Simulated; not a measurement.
Li (fcc (Cu type)), relaxed with PBEsol (plane waves, PAW): a = 4.3215 Å, b = 4.3215 Å, c = 4.3215 Å, α = 90.00°, β = 90.00°, γ = 90.00°.

Task: The same phase is relaxed and computed with r²SCAN in the same code. What is the cell now?

Result: a = b = c = 4.377 Å, α = β = γ = 90.00°.

Not the usual ambient phase: Li, fcc (Cu type). All cells were relaxed under the symmetry of their starts (and spin orders); stability against distortions was not tested throughout.

Potentials: the later of the program's two PAW sets.

The program is a plane-wave DFT code.
